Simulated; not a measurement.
A starting guess for P:

```
CELL_PARAMETERS angstrom
      0.00000     2.65000     2.65000
      2.65000     0.00000     2.65000
      2.65000     2.65000     0.00000
ATOMIC_POSITIONS crystal
  P  0.00000 0.00000 0.00000
  P  0.25000 0.25000 0.25000
```

Question: What pressure does the unnamed program at the PBE level (PAW) find here?

Answer: 4.9 GPa.

Question: Cell and atoms are relaxed under the start's symmetry. What changes?

Answer: The volume grows by 12.4 % and the energy changes by -35 meV/atom; space group Fd-3m. Structure at the end of this first relaxation, on a coarse k-mesh:
```
CELL_PARAMETERS angstrom
      0.00000     2.75507     2.75507
      2.75507     0.00000     2.75507
      2.75507     2.75507     0.00000
ATOMIC_POSITIONS crystal
  P  0.00000 0.00000 0.00000
  P  0.25000 0.25000 0.25000
```

The start of the workflow was typed in or built on a structure type; neither database checked (COD, Materials Project) lists it. It is not the phase usual at ambient conditions (space group No. 64). The PBE relaxation kept the symmetry of its start; whether a distortion lowers the energy is not shown.

Potentials: the earlier of the program's two PAW sets.
